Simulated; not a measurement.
VO$_{2}$ (rutile, space group No. 136) at seven volumes, DFT-PBEsol with PAW potentials, shape and atoms relaxed at each. One row is withheld.

| V (Å³/atom) | P (GPa) |
|---|---|
| 8.752 | 28.89 |
| 9.041 | 17.61 |
| 9.329 | 8.14 |
| 9.618 | 0.00 |
| 9.906 | -6.84 |
| 10.195 | ? |
| 10.483 | -16.89 |

Q: Fit the shown pressures and predict the withheld one.

A: P = (3/2)B₀(x^(7/2) − x^(5/2))[1 + (3/4)(B′ − 4)(x − 1)] with x = (V₀/V)^(2/3). Least squares on the six rows gives V₀ = 9.619 Å³/atom, B₀ = 243 GPa, B′ = 4.89. At V = 10.195, x = 0.9620 and P = -12.26 GPa. The run itself gave -12.47 GPa.

Space group P4_2/mnm (rutile). This is a known high-temperature phase of the composition, computed here at zero pressure and temperature. The cell was relaxed with PBEsol under the symmetry of its start; its stability against distortions is not shown here. Spin order of the final state: ferromagnetic, chosen from 5 collinear starts compared on coarse meshes (ties went to the first, and starts can fall back to one state), not a proven ground state. No Hubbard U is applied.

Potentials: the earlier of the program's two PAW sets. The files were generated under PBE; for other functionals the program regenerates the frozen cores, and for LDA and PBEsol the local potential too.
